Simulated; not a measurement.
MoH$_{2}$:
```yaml
crystal:
  lattice:
    - [2.75945, 0.00000, 0.00000]
    - [-1.37972, 2.38975, 0.00000]
    - [0.00000, 0.00000, 31.00000]
  atoms:
    - { symbol: H, position: [0.33333, 0.66667, 0.46395] }
    - { symbol: Mo, position: [0.00000, 0.00000, 0.50000] }
    - { symbol: H, position: [0.66667, 0.33333, 0.53605] }
```
Free-standing layer in the xy plane with vacuum along z and no interaction between images.

Relaxed with PBE.

**Question.** All from the unnamed program at the PBE level (PAW), unless another level is named. Give the electronic character.

**Answer.** metallic.

**Question.** Next, the gap with spin–orbit coupling?

**Answer.** none.

**Question.** Give the work function.

**Answer.** 4.76 eV.

Space group P-3m1 (1T). The layer was typed in or built on a layer type; whether it exists free-standing was not checked. Symmetry was held in the PBE relaxation; whether a distortion lowers the energy is not shown. The run is not spin-polarised. Scalar-relativistic: spin–orbit coupling is off unless named, which matters more the heavier the elements.

Potentials: the later of the program's two PAW sets.
